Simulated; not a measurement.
A generated cell, not matched to a known phase here, of Zn2OF: P3m1 (No. 156), hP4; a = b = 3.242 Å, c = 5.861 Å, α = β = 90.00°, γ = 120.00°; Zn 1b (0.333, 0.667, 0.979); Zn 1c (0.667, 0.333, 0.544); F 1b (0.333, 0.667, 0.331); O 1c (0.667, 0.333, 0.896). Calculation: PBEsol (plane waves to 420 eV, PAW, scalar-relativistic). Element references, the lowest calculated here: Zn (P6₃/mmc), O (C2/m, ferromagnetic, forced by one molecule a cell; α-O2 is antiferromagnetic), F (R-3m, a generated molecular cell); gases are represented by their molecular solids.

Question: What is the computed formation energy of this P3m1 form of Zn2OF from the elements (PBEsol)?

Answer: -1.29 eV/atom.

Question: How does this cell stand against the other phases calculated?

Answer: It lies 0.30 eV/atom above their hull: Zn2OF → 0.5 ZnF2 + ZnO + 0.5 Zn (ZnO P6₃mc, ZnF2 P4₂/mnm, Zn P6₃/mmc) releases that much. A lower structure of this composition may exist.

Hull of the energies calculated here, no anion corrections, zero temperature, no zero-point energy; an uncalculated phase could lie lower. Values are rounded to 0.01 eV/atom. Not shown to be the ambient phase of their composition (a lower form may be missing, and a cell relaxed within its start's symmetry can be a saddle point): Zn2OF (P3m1). The compounds carry no spin polarisation.
